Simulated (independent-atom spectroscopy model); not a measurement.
Simulated: angle-resolved photoelectron peak ratio of a uniform film on a substrate, with effective attenuation lengths from TPP-2M inelastic mean free paths (nominal band gaps) corrected for elastic scattering by the single-scattering albedo, Dirac-Hartree-Slater cross sections, magic-angle geometry in the dipole approximation. Angles are from the surface normal. Film Si (2.15 g/cm³) on GaN (6.15 g/cm³), photon energy 1486.7 eV, peaks Si 2s (film) and Ga 2p3/2 (substrate).

Attenuation lengths: 2.81 nm for the film peak in the film, 0.968 nm for the substrate peak in the film and 0.707 nm in the substrate.

**Question.** The model is R = R∞·[1 − exp(−d/(L_f cos θ))]/exp(−d/(L_s cos θ)), with L_f and L_s the lengths of the film and substrate peaks in the film, and R∞ = 0.1864 the ratio of the two bulk signals. How thick is the film?

```csv
emission angle (°),film/substrate ratio
0,1.65
10,1.73
20,2.03
30,2.71
40,4.34
45,6.06
50,9.26
55,16.1
```

**Answer.** d = 2.6 nm. At normal emission 1 − exp(−d/L_f) = 0.603 and exp(−d/L_s) = 0.0682, which gives R ≈ 1.65.
